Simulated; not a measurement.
FrCl (CsCl-type structure)

Level of theory: DFT, r²SCAN, scalar-relativistic, no spin polarisation; plane waves to 600 eV with PAW datasets, Γ-centred 6×6×6 mesh, 0.05 eV Gaussian smearing; PAW files: the program's generated set soft_2.

```
Fr Cl
1.0
     4.23093    0.00000    0.00000
     0.00000    4.23093    0.00000
     0.00000    0.00000    4.23093
Fr Cl
1 1
Cartesian
  0.0000 0.0000 0.0000
  2.1155 2.1155 2.1155
```

The cell came from substitution into a structure type; whether the compound takes it is for experiment to say.

The cell is relaxed to zero pressure at this level.

The cell has space group Pm-3m (read at 0.01 Å). In it the stress is 0.01, 0.01, 0.01, 0.00, 0.00, 0.00 GPa and the largest force component 0.000 eV/Å. Each change below starts from this cell, without further relaxation. Stress is in GPa, positive in compression, in the order xx, yy, zz, yz, xz, xy; energies are counted from the cell above.

Problem. What happens when atom 2 (Cl) is moved by 0.05 Å along x?

Solution. The energy changes by 1.1 meV per cell, and the force on it along the shift is -0.0431 eV/Å (−F/u = 0.86 eV/Å²). Stress: 0.02, 0.03, 0.03, 0.00, 0.00, 0.00.
```
atom  Fx (eV/Å)     Fy     Fz
 Fr1      0.043  0.000  0.000
 Cl2     -0.043  0.000  0.000
```
In a harmonic crystal the energy would rise by −½F·u = ½ × 0.86 × 0.05² eV = 1.1 meV, which matches.

Problem. What stress follows from an engineering strain of 3 % in xx, atoms carried along?

Solution. -0.98, -0.22, -0.22, 0.00, 0.00, 0.00 GPa; the energy changes by 7.0 meV per cell. The gap on the mesh goes from 5.27 eV to 5.11 eV.
The change of the stress over the strain gives a clamped-atom stiffness of about 33 GPa for this component, a secant value that lies under the elastic constant in tension and over it in compression, by several per cent for each per cent of strain.
In a harmonic crystal the energy would rise by V(½Cε² − σ₀ε), with σ₀ the stress of the unstrained cell, = 6.8 meV, which matches.

Problem. All atoms and the cell are disturbed at random:
```xyz
2
Lattice="4.2131 0.0017 0.0202 0.0017 4.2207 0.0011 0.0202 0.0011 4.1744" Properties=species:S:1:pos:R:3 pbc="T T T"
Fr    0.0284    0.0303   -0.0039
Cl    2.0891    2.0815    2.1017
```
Give the energy change, the stress and the forces.

Solution. 5.9 meV per cell; stress 0.36, 0.31, 0.62, -0.01, -0.10, 0.03 GPa. The gap on the mesh goes from 5.27 eV to 5.33 eV.
| atom | Fx (eV/Å) | Fy | Fz |
| --- | --- | --- | --- |
| Fr1 | -0.056 | -0.059 | 0.011 |
| Cl2 | 0.056 | 0.059 | -0.011 |

Semilocal functionals underestimate band gaps, commonly by a third or more. These numbers lack spin–orbit coupling.

Time and hardware: 4 timed runs behind this (r2SCAN single point; inputs of 2 atoms) took 19 to 55 s of wall time each, on 2 threads (processor not recorded). Launch command: `dft run input.yaml --threads 2 --pin off --max-ram 2662MiB --backend cpu --events-out ev --progress --plain --runs-dir out`. The program was a development build.
